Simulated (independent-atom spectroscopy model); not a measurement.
Simulated ion backscattering from a thin film (Rutherford cross sections with L'Ecuyer screening, mean atomic weights, no energy loss or resonances); ideal resolution, and atoms about as light as the ion give no peak. Conditions: 2 MeV ⁴He ions, scattering angle 165°.

**Question.** Which composition gives this spectrum?

```
energy (keV)  relative intensity
        1671                28.9
        1728                88.4
        1752               100.0
```

In this model the signal per atom, relative to the largest, is 0.578 for the peak at 1671, 0.884 for the peak at 1728, 1.00 for the peak at 1752.

A. Sr₂AgSn₂
B. Sr₂AgSn
C. Sr₂Ag₂Sn
D. SrAg₂Sn₂

**Answer.** D. Assignments: 1671 Sr, 1728 Ag, 1752 Sn. Intensity over signal per atom gives Sr 28.9/0.578 ≈ 50, Ag 88.4/0.884 ≈ 100, Sn 100.0/1.00 ≈ 100, in the ratio 1 : 2 : 2.
